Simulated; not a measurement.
# How far is this Cs₃H from the hull?

These are results of an electronic-structure code, DFT PBE, scalar-relativistic, plane waves, PAW, not measurements. All cells share a 420 eV cutoff and Γ-centred k meshes spaced at most about 0.3 Å⁻¹ (about 0.25 or finer for metals, 2π included). No spin polarisation.

The zero of energy is the elements' standard structures at the same level (H₂ as a molecule); no fitted shifts are applied.

These are static total energies at zero pressure. With hydrogen, zero-point motion can shift formation energies by some tens of meV/atom.

The competitors are the elements and 1 reference phase of this chemical system (from databases or known types: CsH), relaxed at the same level; other known phases may be missing.

The candidate was reached from: random cell.

```cif
data_structure
_symmetry_space_group_name_H-M 'P-3m1'
_symmetry_Int_Tables_number 164
_cell_length_a 4.9271
_cell_length_b 4.9271
_cell_length_c 13.1489
_cell_angle_alpha 90.000
_cell_angle_beta 90.000
_cell_angle_gamma 120.000
_cell_volume 276.44
loop_
_atom_site_label
_atom_site_type_symbol
_atom_site_symmetry_multiplicity
_atom_site_Wyckoff_symbol
_atom_site_fract_x
_atom_site_fract_y
_atom_site_fract_z
_atom_site_occupancy
Cs1 Cs 1 b 0.00000 0.00000 0.50000 1
Cs2 Cs 2 d 0.33333 0.66667 0.86609 1
H1 H 1 a 0.00000 0.00000 0.00000 1
```

The lowest competing mixture at this composition:

```
phase      space group         source  share of atoms  ΔE_f (eV/atom)
   Cs                -        element          0.5000         -0.0025
  CsH  Fm-3m (No. 225)  textbook type          0.5000          -0.161
```

The lowest database cell of Cs (-0.0025) lies slightly below the reference, hence the non-zero entry.

**Question.** What are the hull's energy here, the candidate's formation energy and its margin?

**Answer.** The hull lies at -0.082 eV/atom, the weighted sum of the last column. The candidate has -0.012 eV/atom, which is 70 meV/atom above it (69 meV/atom from unrounded values). The candidate matches no cell in the subsets of the Crystallography Open Database and the Materials Project at hand. It is metastable at best. Whether it is a true minimum wasn't tested by phonons.
